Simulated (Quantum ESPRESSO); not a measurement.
Field gradients of CO2 from the PAW reconstruction of the field gradient on a scalar-relativistic PBE ground state (a modified build of Quantum ESPRESSO, JTH datasets), 22.5 Ha, k-mesh 5×5×3 through Γ:

```xyz
12
Lattice="5.0693 0.0000 0.0000 0.0000 5.0693 0.0000 0.0000 0.0000 7.2320" Properties=species:S:1:pos:R:3 pbc="T T T"
C      5.0125     0.0568     5.4240
C      2.4778     2.4778     0.0000
C      0.0568     5.0125     1.8080
C      2.5915     2.5915     3.6160
O      3.4217     1.7621     3.5630
O      0.7725     0.8871     5.3710
O      1.6476     3.3072     7.1790
O      4.2968     4.1822     1.7550
O      0.8871     0.7725     1.8610
O      3.3072     1.6476     0.0530
O      4.1822     4.2968     5.4770
O      1.7621     3.4217     3.6690
```
The geometry is a computed Materials Project entry, not a measured one. It is CO2 in P4₁2₁2; whether this form has been observed was not checked. Stability against distortions was not tested. Forces on the atoms reach 0.46 eV/Å at this level.

Vzz is the sum of three terms, each taken along its main axis: the smooth valence density, the ions (nucleus and frozen core) with the augmentation charges of all other spheres, and the all-electron minus smooth density in the atom's own sphere. The split hangs on the datasets.  Cores are frozen. Against all-electron runs on small test molecules, this scheme's |Vzz| missed by +9 % on C, −2 to +6 % on O.

| site | smooth valence density | ions and other spheres | own sphere | Vzz (a.u.) |
|---|---|---|---|---|
| C (atoms 1, 2, 3, 4) | -2.107 | 1.899 | ___ | ___ |
| O (atoms 5, 6, 7, 8, 9, 10, …) | -0.568 | 0.810 | ___ | ___ |

### Question
What belongs in the gaps?

### Answer

- C (atoms 1, 2, 3, 4), own sphere: -0.298
- C (atoms 1, 2, 3, 4), Vzz (a.u.): -0.506
- O (atoms 5, 6, 7, 8, 9, 10, …), own sphere: 0.515
- O (atoms 5, 6, 7, 8, 9, 10, …), Vzz (a.u.): 0.756
